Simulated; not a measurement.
Relaxed Mg₂Si (antifluorite type, space group Fm-3m):

```
CELL_PARAMETERS angstrom
      0.00000     3.16894     3.16894
      3.16894     0.00000     3.16894
      3.16894     3.16894     0.00000
ATOMIC_POSITIONS crystal
  Si 0.00000 0.00000 0.00000
  Mg 0.25000 0.25000 0.25000
  Mg 0.75000 0.75000 0.75000
```

Two-dimensional scan of atom 1 (Si, nearest neighbour Mg at 2.744 Å; its periodic images, 4.5 Å or more away, move with it): u runs along (1.000, 0.000, 0.000), v along (0.000, 0.000, 1.000) (Cartesian). Cell and other atoms are fixed.

All values below come from r2SCAN (plane waves to 500 eV, PAW, scalar-relativistic). k mesh 7×7×7 (Γ-centred), Fermi-Dirac smearing 0.05 eV. Energies are smeared free energies. Mg2Si was relaxed with its symmetry unable to fall. ΔE is measured from the undisplaced structure. Axes are in Å.

Predict the ΔE (meV/cell) at all points of the grid u = -0.410, -0.205, 0.000, 0.205, 0.410 by v = -0.410, -0.205, 0.000, 0.205, 0.410.

ΔE (meV/cell), with u across and v down:

```
v \ u   -0.410  -0.205  0.000  0.205  0.410
------  ------  ------  -----  -----  -----
-0.410    1068     596    435    596   1068
-0.205     596     234    111    234    596
0.000      435     111      0    111    435
0.205      596     234    111    234    596
0.410     1068     596    435    596   1068
```

(For displaced atoms, the force is minus the slope of the energy, and its curvature is a force constant, which sets phonon frequencies.)
